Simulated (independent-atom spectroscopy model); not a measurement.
## K₈MgMn₄O₁₆: ion backscattering

Material: K₈MgMn₄O₁₆, density 2.586 g/cm³ (from a DFT-relaxed cell). Simulated ion backscattering from a thin film (Rutherford cross sections with L'Ecuyer screening, mean atomic weights, no energy loss or resonances); ideal resolution, and atoms about as light as the ion give no peak.

Input settings:

```yaml
task: "rbs"
elements: ["K", "Mg", "Mn", "O"]
counts: [8, 1, 4, 16]
density: 2.586   # g/cm^3
ion: "H"
ion_energy: 0.3   # MeV
scattering_angle: 170   # deg
```

Conditions: 0.3 MeV ¹H ions, scattering angle 170°.

```
energy (keV)  assignment  relative intensity  kinematic factor  cross section (b/sr)
       233.6           O                35.4            0.7786                 0.926
       254.5          Mg                 5.0            0.8482                  2.09
       270.8           K               100.0            0.9028                  5.23
       278.9          Mn                86.3            0.9298                  9.02
```
